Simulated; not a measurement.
Input:

Input:
```yaml
crystal:
  lattice:
    - [5.3876721536, 0.0, 0.0]
    - [-2.6938360768, 4.6658609523, 0.0]
    - [0.0, 0.0, 8.5086433869]
  atoms:
    - { symbol: Mn, position: [0.8491899384, 0.6983798767, 0.8695154424], spin: 1.93 }
    - { symbol: Mn, position: [0.1508100616, 0.8491899384, 0.1304845576], spin: 1.93 }
    - { symbol: Mn, position: [0.3016201233, 0.1508100616, 0.8695154424], spin: 1.93 }
    - { symbol: Mn, position: [0.1508100616, 0.3016201233, 0.1304845576], spin: 1.93 }
    - { symbol: Mn, position: [0.8491899384, 0.1508100616, 0.8695154424], spin: 1.93 }
    - { symbol: Mn, position: [0.6983798767, 0.8491899384, 0.1304845576], spin: 1.93 }
    - { symbol: Sn, position: [0.3333333333, 0.6666666667, 0.8812706256], spin: -0.08 }
    - { symbol: Sn, position: [0.6666666667, 0.3333333333, 0.1187293744], spin: -0.08 }
    - { symbol: Mn, position: [0.8491899384, 0.6983798767, 0.3695154424], spin: -1.93 }
    - { symbol: Mn, position: [0.1508100616, 0.8491899384, 0.6304845576], spin: -1.93 }
    - { symbol: Mn, position: [0.3016201233, 0.1508100616, 0.3695154424], spin: -1.93 }
    - { symbol: Mn, position: [0.1508100616, 0.3016201233, 0.6304845576], spin: -1.93 }
    - { symbol: Mn, position: [0.8491899384, 0.1508100616, 0.3695154424], spin: -1.93 }
    - { symbol: Mn, position: [0.6983798767, 0.8491899384, 0.6304845576], spin: -1.93 }
    - { symbol: Sn, position: [0.3333333333, 0.6666666667, 0.3812706256], spin: 0.08 }
    - { symbol: Sn, position: [0.6666666667, 0.3333333333, 0.6187293744], spin: 0.08 }
kpoints:
  mp_grid: { grid: [9, 9, 5] }
  band_path:
    path:
      - [[0.0, 0.0, 0.0], [0.5, 0.0, 0.0], [0.3333333333, 0.3333333333, 0.0], [0.0, 0.0, 0.0], [0.0, 0.0, 0.5], [0.5, 0.0, 0.5], [0.3333333333, 0.3333333333, 0.5], [0.0, 0.0, 0.5]]  # Γ-M-K-Γ-A-L-H-A
      - [[0.5, 0.0, 0.5], [0.5, 0.0, 0.0]]  # L-M
      - [[0.3333333333, 0.3333333333, 0.5], [0.3333333333, 0.3333333333, 0.0]]  # H-K
    npoints: 7
basis: { xc_grid: 2 }
hamiltonian:
  xc: pbesol
  pseudopotentials: { paw: { folder: ./paw }, kind: paw }
magnetization: { spin_polarized: true }
scf:
  n_extra_bands: 44
  convergence: { dr2_threshold: 0.0000000001 }
  occupations: { method: gaussian, width: 0.1 }
checkpoint: { write: metal.run }
output:
  forces: true
  stress: true
  eigenvalues: true
  cutoff_correction: 700 eV
  dos:
    e_range: [-15.0, 12.0]
    de: 0.05
    nscf_kmesh: { grid: [13, 13, 8] }
    projected: { site_lists: { cell: [Mn, Sn] } }
```

Output (shortened):

```
Pseudopotential: Mn, paw, valence charge 15
Pseudopotential: Sn, paw, valence charge 14
Functional definition: PBEsol
Crystal: 16 atoms, lattice volume = 213.891 Å³
Basis set: ecut = 420 eV, 4127 PW (Γ), exchange–correlation on 80×80×120 points (8 copies of the dense FFT grid, shifted against one another)
Bands: 162, of which v1, the nominal top of the filled ones, is band 118 counted from 1 (117 counted from 0)
Symmetry: 12 space group operations
Space group: P-3m1 (ITA 164), of the structure as read, at distance tolerance 6.0e-5 Å
k-points: 50 of 405
Starting moments: Σ|m| = 23.48 μB on 16 of 16 sites
Starting magnetic order: antiferromagnet; a translation exchanges its spin sublattices: spin-degenerate at every k-point
spin-down is spin-up translated by (0, 0, 0.5) …
SCF iter   1: F=—  HF=-70217.377907 eV  |F-HF|=—  |Δ(HF+E_count)|=         —  Δρ=4.61e-2 (↑4.61e-2 ↓4.61e-2)  dr2=1.67e1  dr2_m=1.05e0  M=0.000 μB ∫|m|=20.106 μB  β_m=0.30  ethr=3.10e-3  ⟨swp⟩=5.0  Hψ=28326  notcnv=0  defer=616
Mixer restart at iter 1: flushing history
preconditioner: auto → Kerker (q_TF=auto, 2.773 Å⁻¹)
spin=Collinear: Kerker preconditioning applied to the charge; magnetization (m = ρ↑ − ρ↓) channel mixes plain (no charge-response kernel on spin).
SCF iter   2: F=—  HF=-70215.119203 eV  |F-HF|=—  |Δ(HF+E_count)|=    2.26e0  Δρ=2.38e-2 (↑2.38e-2 ↓2.38e-2)  dr2=8.53e0  dr2_m=4.11e-1  M=0.000 μB ∫|m|=22.026 μB  β_m=0.38  ethr=3.10e-3  ⟨swp⟩=2.0  Hψ=11463  notcnv=0  defer=1700
SCF iter   3: F=—  HF=-70219.468043 eV  |F-HF|=—  |Δ(HF+E_count)|=    4.35e0  Δρ=1.95e-2 (↑1.95e-2 ↓1.95e-2)  dr2=5.88e0  dr2_m=3.06e-1  M=0.000 μB ∫|m|=22.881 μB  β_m=0.69  ethr=3.10e-3  ⟨swp⟩=2.0  Hψ=8486  notcnv=0  defer=1700
SCF iter   4: F=—  HF=-70222.515179 eV  |F-HF|=—  |Δ(HF+E_count)|=    3.05e0  Δρ=1.12e-2 (↑1.12e-2 ↓1.12e-2)  dr2=1.76e0  dr2_m=9.94e-2  M=0.000 μB ∫|m|=23.157 μB  β_m=0.68  ethr=2.49e-3  ⟨swp⟩=2.0  Hψ=9736  notcnv=0  defer=1695
SCF iter   5: F=—  HF=-70222.673239 eV  |F-HF|=—  |Δ(HF+E_count)|=   1.58e-1  Δρ=5.16e-3 (↑5.16e-3 ↓5.16e-3)  dr2=1.43e-1  dr2_m=6.99e-3  M=0.000 μB ∫|m|=22.791 μB  β_m=0.84  ethr=7.45e-4  ⟨swp⟩=2.0  Hψ=10985  notcnv=0  defer=1695
SCF iter   6: F=—  HF=-70222.685569 eV  |F-HF|=—  |Δ(HF+E_count)|=   1.23e-2  Δρ=2.82e-3 (↑2.82e-3 ↓2.82e-3)  dr2=3.85e-2  dr2_m=3.11e-3  M=0.000 μB ∫|m|=22.898 μB  β_m=0.90  ethr=6.04e-5  ⟨swp⟩=3.0  Hψ=11898  notcnv=0  defer=1679
SCF iter   7: F=—  HF=-70222.684631 eV  |F-HF|=—  |Δ(HF+E_count)|=   9.38e-4  Δρ=4.85e-4 (↑4.85e-4 ↓4.85e-4)  dr2=1.47e-3  dr2_m=9.50e-5  M=0.000 μB ∫|m|=23.002 μB  β_m=0.95  ethr=1.63e-5  ⟨swp⟩=2.0  Hψ=10192  notcnv=0  defer=1679
SCF iter   8: F=—  HF=-70222.684933 eV  |F-HF|=—  |Δ(HF+E_count)|=   3.03e-4  Δρ=5.88e-5 (↑5.88e-5 ↓5.88e-5)  dr2=2.65e-5  dr2_m=4.53e-7  M=0.000 μB ∫|m|=23.018 μB  β_m=0.97  ethr=6.24e-7  ⟨swp⟩=2.0  Hψ=10231  notcnv=0  defer=1679
SCF iter  13: F=-70222.684929 eV  HF=-70222.684929 eV  |F-HF|=0.00e0  |Δ(HF+E_count)|=  2.91e-11  Δρ=6.10e-8 (↑6.10e-8 ↓6.10e-8)  dr2=2.63e-11  dr2_m=6.42e-13  M=0.000 μB ∫|m|=23.020 μB  ethr=1.00e-12  ⟨swp⟩=9.7  Hψ=41853  notcnv=0
SCF 1 converged in 13 iterations: F = -70222.684929 eV  dr2 = 2.63e-11
NSCF: frozen V_eff on 66 k-points
spin-down is spin-up translated by (0, 0, 0.5) …
NSCF: frozen V_eff on 147 k-points
spin-down is spin-up translated by (0, 0, 0.5) …
SCF converged after 13 iterations
Magnetization: 0.0000 μB (118.0000 up, 118.0000 down)
Absolute magnetization: 23.0361 μB (∫|ρ↑−ρ↓|, with the PAW one-centre terms)
Spin contamination: 9.8522 ħ² per cell (⟨S²⟩ above its minimum at these occupations)
Per-site moments (μB) at R_I (Å): [(1.7837687146551489, 1.0054875223136508), (1.78376871465515, 1.0054875223136506), (1.783768714655149, 1.0054875223136508), (1.7837687146551489, 1.0054875223136508), (1.7837687146551489, 1.005487522313651), …
Free energy (F): -70222.684929 eV
Harris-Foulkes:  -70222.684929 eV  (|F-HF|=0.00e0)
Internal energy: -70222.625236 eV  (E = F + TS)
E sigma→0 (E₀):  -70222.655083 eV
Entropy (-TS):   -0.059693 eV (-3.731 meV/atom)
Estimated correction to a cutoff of 700 eV: -0.055749 eV
Fermi energy:    18.044907 eV
--- Per-component energies (eV) ---
  E_band       = -2198.136129
  E_kinetic    = 4540.151666
  E_local      = -27031.590385  (includes V_loc(G=0)·N_el)
  E_nonlocal   = 6102.975147
  E_hartree    = 10849.532694
  E_xc         = -1818.978466
  E_vxc        = -2018.118679  (∫ρ·V_xc dr)
  E_paw        = -32759.777081  (= ΣΔE_a)
  E_vpaw       = -5490.622410  (= ΣTr[D̂ρ^β])
  E_aug_tail   = 0.002259  (compensation charges beyond the density's cutoff)
  E_ewald      = -30108.116234
  E_core_change = 3.175165  (= ΣΔE_core)
  E_smearing   = -0.059693  (= −TS)
  E_closure    = 0.000000  (closes the sum)
  Σ components = -70222.684929   (vs F -70222.684929, Δ=0.00e0)
  [band-id]    e_kinetic+e_local+e_nonlocal+2·e_hartree+e_vxc+e_vpaw+e_augmentation_tail = -2198.137015   (vs E_band -2198.136129, Δ=-8.86e-4)
--- Forces (eV/Å), atoms counted from 1 ---
  atom   1  Mn     0.00000000     0.00038462     0.00008452
  atom   2  Mn    -0.00033309     0.00019231    -0.00008452
  atom   3  Mn    -0.00033309    -0.00019231     0.00008452
  atom   4  Mn     0.00000000    -0.00038462    -0.00008452
  atom   5  Mn     0.00033309    -0.00019231     0.00008452
  atom   6  Mn     0.00033309     0.00019231    -0.00008452
  atom   7  Sn     0.00000000     0.00000000    -0.00010618
  atom   8  Sn     0.00000000     0.00000000     0.00010618
  atom   9  Mn     0.00000000     0.00038462     0.00008452
  atom  10  Mn    -0.00033309     0.00019231    -0.00008452
  atom  11  Mn    -0.00033309    -0.00019231     0.00008452
  atom  12  Mn     0.00000000    -0.00038462    -0.00008452
  atom  13  Mn     0.00033309    -0.00019231     0.00008452
  atom  14  Mn     0.00033309     0.00019231    -0.00008452
  atom  15  Sn     0.00000000     0.00000000    -0.00010618
  atom  16  Sn     0.00000000     0.00000000     0.00010618
  max |Σ_I F_I| component: 1.33e-17 eV/Å
--- Stress (GPa, compression-positive) ---
        0.008368       0.000000       0.000000
        0.000000       0.008368       0.000000
        0.000000       0.000000       0.001237
  P = ⅓ Tr σ = 0.0060 GPa (0.060 kbar)
--- Band table (eV; the first three rows and the last of 100) ---
  k-point 0 ↑: bands = ["-61.7033", "-61.6777", "-61.6457", "-61.6457", "-61.6332", "-61.6332", "-59.7241", "-59.6969", "-59.6637", "-59.6637", "-59.6504", "-59.6504", "-30.7155", "-30.7155", "-30.6984", "-30.6984", "-30.6906", "-30.6792", "-30.6747", …
  k-point 1 ↑: bands = ["-61.7033", "-61.6777", "-61.6457", "-61.6457", "-61.6332", "-61.6332", "-59.7241", "-59.6969", "-59.6637", "-59.6637", "-59.6504", "-59.6504", "-30.7156", "-30.7156", "-30.6984", "-30.6984", "-30.6904", "-30.6792", "-30.6748", …
  k-point 2 ↑: bands = ["-61.7033", "-61.6777", "-61.6457", "-61.6457", "-61.6332", "-61.6332", "-59.7241", "-59.6969", "-59.6637", "-59.6637", "-59.6504", "-59.6504", "-30.7157", "-30.7157", "-30.6983", "-30.6983", "-30.6901", "-30.6792", "-30.6750", …
  k-point 49 ↓: bands = ["-61.6990", "-61.6736", "-61.6482", "-61.6482", "-61.6350", "-61.6350", "-59.7195", "-59.6924", "-59.6664", "-59.6664", "-59.6523", "-59.6523", "-30.7037", "-30.7037", "-30.6859", "-30.6859", "-30.6836", "-30.6435", "-30.6425", …
```

Cost: very roughly 14 core-minutes on shared cores.

The workflow started from an entry of the Crystallography Open Database (COD), hexagonal Mn3Sn in space group No. 194. This cell is that structure doubled along c to hold a collinear spin order, which lowers the symmetry to P-3m1. Real Mn3Sn is a non-collinear, triangular antiferromagnet; that order was not tried, so the magnetic state here is a model. The cell was relaxed with PBEsol under the symmetry of its start, as lowered by the spin order; whether a distortion lowers the energy is not shown. Spin order of the final state: antiferromagnetic, chosen from 5 collinear starts compared on coarse meshes (ties went to the first, and starts can fall back to one state), not a proven ground state. The volume moved by -15 % from the start of the relaxation. Its formation energy is positive at this level and in this collinear state. Point labels and valley counts follow the cell and symmetry of the run, lower than the named group. Spin–orbit coupling is left out wherever it is not named.

Potentials: the earlier of the program's two PAW sets. The files were generated under PBE; for other functionals the program regenerates the frozen cores, and for LDA and PBEsol the local potential too.

The program is a plane-wave DFT code.
